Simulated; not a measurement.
Question: FeTe$_{2}$ in space group Pnnm (No. 58; Fe on 2a, Te on 4g) is relaxed with plane-wave PAW PBE. What lattice parameters of the conventional cell result?

Answer: a = 5.257 Å, b = 6.257 Å, c = 3.896 Å.

Question: Give the free coordinates with the occupied sites.

Answer: In one choice of origin and axes:

```json
[
 {"atom": "Fe", "site": "2a", "symmetry": "..2/m", "x": "0.0000", "y": "0.0000", "z": "0.0000"},
 {"atom": "Te", "site": "4g", "symmetry": "..m", "x": "0.2276", "y": "0.3614", "z": "0.0000"}
]
```

Question: Is it a metal or does it have a gap at this level?

Answer: A gap of 0.07 eV, indirect.

The workflow started from an entry of the Crystallography Open Database (COD). Its standing as an ambient phase is unchecked. Symmetry was held in the PBE relaxation; its stability against distortions is not shown here. The workflow began spin-polarised and lost its moments. Scalar-relativistic: spin–orbit coupling is off unless named, which matters more the heavier the elements.

Potentials: the later of the program's two PAW sets.
